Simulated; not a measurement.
Given:

Ta$_{2}$C:
```xyz
6
Lattice="3.4850 0.0000 0.0000 0.0000 3.4850 0.0000 0.0000 0.0000 6.4669" Properties=species:S:1:pos:R:3 pbc="T T T"
Ta     0.0000     0.0000     0.0000
Ta     1.7425     1.7425     0.0000
Ta     1.7425     0.0000     2.3762
Ta     0.0000     1.7425     4.0907
C      1.7425     0.0000     4.6888
C      0.0000     1.7425     1.7781
```

This is the PBEsol-relaxed structure.

Problem. All from PBEsol (plane waves, PAW), unless another level is named. Give the bulk modulus (Birch–Murnaghan fit).

Solution. 268 GPa.

Problem. And the highest zone-centre frequency?

Solution. 460 cm⁻¹.

Space group P4/nmm. A made-up cell: these elements were put on the sites of a structure type; neither database checked (COD, Materials Project) lists it. COD files the formula under space group No. 164, so this cell is another polymorph or a model. Its standing as an ambient phase is unchecked. Symmetry was held in the PBEsol relaxation; of distortions, only those at the zone centre were tested. No spin polarisation was allowed. As this level gives no gap, phonon frequencies hold no LO–TO term and depend on the k-mesh and smearing (Fermi–Dirac, 0.1 eV here). Scalar-relativistic: spin–orbit coupling is off unless named, which matters more the heavier the elements.

Potentials: the earlier of the program's two PAW sets. The files were generated under PBE; for other functionals the program regenerates the frozen cores, and for LDA and PBEsol the local potential too.
